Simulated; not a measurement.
Sensitivity of the gradients in CdS with Sc replacing Cd to the input

Cell: a supercell of CdS (wurtzite type, P6_3mc) built from a structure deposited in the COD, with all atoms left at the host's positions.

Space group P3m1 (No. 156); a = 8.3000, c = 13.4740 Å, γ = 120.00°.

| site | Wyckoff | site symmetry | x | y | z |
| --- | --- | --- | --- | --- | --- |
| Sc | 1a | 3m. | 0.0000 | 0.0000 | 0.0000 |
| Cd2 | 1a | 3m. | 0.0000 | 0.0000 | 0.5000 |
| Cd3 | 3d | .m. | 0.0000 | 0.5000 | 0.0000 |
| Cd4 | 3d | .m. | 0.0000 | 0.5000 | 0.5000 |
| Cd9 | 3d | .m. | 0.1667 | 0.8333 | 0.2500 |
| Cd10 | 3d | .m. | 0.1667 | 0.8333 | 0.7500 |
| Cd15 | 1c | 3m. | 0.6667 | 0.3333 | 0.2500 |
| Cd16 | 1c | 3m. | 0.6667 | 0.3333 | 0.7500 |
| S17 | 1a | 3m. | 0.0000 | 0.0000 | 0.1875 |
| S18 | 1a | 3m. | 0.0000 | 0.0000 | 0.6875 |
| S19 | 3d | .m. | 0.0000 | 0.5000 | 0.1875 |
| S20 | 3d | .m. | 0.0000 | 0.5000 | 0.6875 |
| S25 | 3d | .m. | 0.1667 | 0.8333 | 0.4375 |
| S26 | 3d | .m. | 0.1667 | 0.8333 | 0.9375 |
| S31 | 1c | 3m. | 0.6667 | 0.3333 | 0.4375 |
| S32 | 1c | 3m. | 0.6667 | 0.3333 | 0.9375 |

One atom of each set is listed.

Reference run. The numbers come from a DFT calculation (PBE, plane waves and PAW, scalar-relativistic, 420 eV cutoff, Γ-centred 3×3×2 k-points, Fermi–Dirac smearing 0.01 eV, cell charge +1).

(1) The input is changed as follows: `hamiltonian.pseudopotentials`: {kind: paw} → {kind: paw, source: dft}; `basis.ecutwfc`: not typed → 600 eV. What happens to V_zz (10²¹ V/m²) and η?

Results:

(1) 

| site | V_zz reference | η reference | V_zz changed | η changed |
| --- | --- | --- | --- | --- |
| Sc | -0.22 | 0.00 | -0.22 | 0.00 |
| Cd2 | 0.39 | 0.00 | 0.41 | 0.00 |
| Cd3 | -2.54 | 0.60 | -2.64 | 0.60 |
| Cd4 | -0.18 | 0.76 | -0.19 | 0.75 |
| Cd9 | 2.43 | 0.62 | 2.55 | 0.63 |
| Cd10 | 2.38 | 0.03 | 2.50 | 0.03 |
| Cd15 | -1.17 | 0.00 | -1.23 | 0.00 |
| Cd16 | 0.37 | 0.00 | 0.39 | 0.00 |
| S17 | -2.88 | 0.00 | -2.90 | 0.00 |
| S18 | 0.13 | 0.00 | 0.13 | 0.00 |
| S26 | -2.60 | 0.34 | -2.62 | 0.34 |
| S31 | 0.66 | 0.00 | 0.66 | 0.00 |

The largest change of V_zz is on Cd10, from 2.38 to 2.50. In per cent, |V_zz| changes by +4 to +5 on Cd, 0 to +1 on S (all sites that start above 0.5). The table leaves out 4 of the 16 sites, with |V_zz| up to 1.16; their tensors move by 0.01 at most along any direction. The statements above cover all sites. The changed run reads another set of PAW files. SCF iterations: 9 and 11. New warnings: cutoff below recommended. In the changed run the cutoff of 600 eV lies below the one recommended for these PAW files, so its values aren't converged ones.

On the reference run: The defect repeats with the cell of 32 atoms, so it feels its images: sites between two images don't show the values beside a lone defect, and zeros or small values of η there can come from the images' arrangement. Cd and S carry a gradient in the pure host already, so the values there aren't the defect's effect alone. A uniform background compensates the cell's charge. Without spin–orbit coupling (the program notes it for Cd) the gradients can shift by some per cent, and by up to a factor of two, as the program warns. The neighbours have not yet relaxed around the defect (largest force 0.97 eV/Å), so a real crystal will differ.

Cost: of two timed runs behind this (inputs of 32 atoms), the shorter took 31 s of wall time and the longer 58 s, on 4 threads of AMD EPYC 9R14 (Zen 4). Launch command: `dft run input.yaml --threads 4 --pin off --max-ram 8192MiB --backend cpu --events-out ev --progress --plain --runs-dir out`. The machines were shared with other jobs. The program was a development build.
